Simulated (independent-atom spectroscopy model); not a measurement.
Simulated: angle-resolved photoelectron peak ratio of a uniform film on a substrate, with effective attenuation lengths from TPP-2M inelastic mean free paths (nominal band gaps) corrected for elastic scattering by the single-scattering albedo, Dirac-Hartree-Slater cross sections, magic-angle geometry in the dipole approximation. Angles are from the surface normal. Film IrO₂ (11.39 g/cm³) on Si (2.33 g/cm³), photon energy 1486.7 eV, peaks Ir 4d5/2 (film) and Si 2s (substrate).

Attenuation lengths: 1.33 nm for the film peak in the film, 1.46 nm for the substrate peak in the film and 2.75 nm in the substrate.

Question: The model is R = R∞·[1 − exp(−d/(L_f cos θ))]/exp(−d/(L_s cos θ)), with L_f and L_s the lengths of the film and substrate peaks in the film, and R∞ = 3.364 the ratio of the two bulk signals. How thick is the film?

| emission angle (°) | film/substrate ratio |
| --- | --- |
| 0 | 4.56 |
| 10 | 4.66 |
| 20 | 4.99 |
| 30 | 5.64 |
| 40 | 6.83 |
| 45 | 7.78 |
| 50 | 9.15 |
| 55 | 11.2 |

Answer: d = 1.2 nm. At normal emission 1 − exp(−d/L_f) = 0.595 and exp(−d/L_s) = 0.439, which gives R ≈ 4.56.
